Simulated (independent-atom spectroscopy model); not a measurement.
**Electron backscattering and penetration of Ba₂DyCu₄O₈**

Material: Ba₂DyCu₄O₈, density 6.537 g/cm³ (from a DFT-relaxed cell). Monte Carlo simulation with 6000 electron tracks, free-atom Dirac elastic cross sections and the Joy-Luo stopping power; no straggling, secondaries or channelling.

Beam tilt 0° from the normal.

| beam (keV) | backscatter coefficient | mean exit energy / beam energy | depth holding 99 % of tracks (nm) | median deposition depth (nm) | radius holding 90 % of exits (nm) |
| --- | --- | --- | --- | --- | --- |
| 5 | 0.32 | 0.71 | 160 | 48 | 80 |
| 7 | 0.32 | 0.72 | 260 | 82 | 130 |
| 50 | 0.35 | 0.72 | 6500 | 2000 | 3600 |

Run: 2.1 s of CPU time on 1 thread of Intel(R) Xeon(R) Processor @ 2.60GHz (shared host), peak memory 0.87 GiB.
